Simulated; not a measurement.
Here is the system:

GeTe:
```yaml
crystal:
  lattice:
    - [2.11334, 1.22014, 3.64605]
    - [-2.11334, 1.22014, 3.64605]
    - [0.00000, -2.44027, 3.64605]
  atoms:
    - { symbol: Ge, position: [0.00559, 0.00559, 0.00559] }
    - { symbol: Te, position: [0.47341, 0.47341, 0.47341] }
```

This is the PBE-relaxed structure. Tensor components refer to the Cartesian frame of this cell.

Q: All from plane-wave PAW PBE, unless another level is named. Estimate the smallest direct gap on the standard path.

A: 0.77 eV.

Q: Give the band gap.

A: 0.56 eV (indirect).

Q: And the formation energy from the elements (no fitted shifts)?

A: -0.093 eV/atom.

Q: Predict the valence-band maximum.

A: off the standard path, at k = (0.195, 0.195, 0.370).

Q: Next, the conduction-band minimum?

A: at L (3 equivalent valleys).

Space group R3m. Symmetry was held in the PBE relaxation. A crystal of weakly bound layers computed without a dispersion correction: the cell and the soft elastic constants depend strongly on that. The references are the lowest solids computed at this level, not always the standard phases. Spin–orbit coupling is left out wherever it is not named.

Potentials: the later of the program's two PAW sets.
